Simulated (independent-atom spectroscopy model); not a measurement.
# Electron backscattering and penetration of Ce₃AlFeS₇

Material: Ce₃AlFeS₇, density 4.733 g/cm³ (from a DFT-relaxed cell). Monte Carlo simulation with 6000 electron tracks, free-atom Dirac elastic cross sections and the Joy-Luo stopping power; no straggling, secondaries or channelling.

Beam tilt 60° from the normal.

| beam (keV) | backscatter coefficient | mean exit energy / beam energy | depth holding 99 % of tracks (nm) | median deposition depth (nm) | radius holding 90 % of exits (nm) |
| --- | --- | --- | --- | --- | --- |
| 3 | 0.50 | 0.75 | 89 | 21 | 54 |
| 7 | 0.51 | 0.78 | 320 | 82 | 200 |
| 20 | 0.54 | 0.79 | 1800 | 460 | 1100 |

Run: 0.92 s of CPU time on 1 thread of Intel(R) Xeon(R) Processor @ 2.60GHz (shared host), peak memory 0.87 GiB.
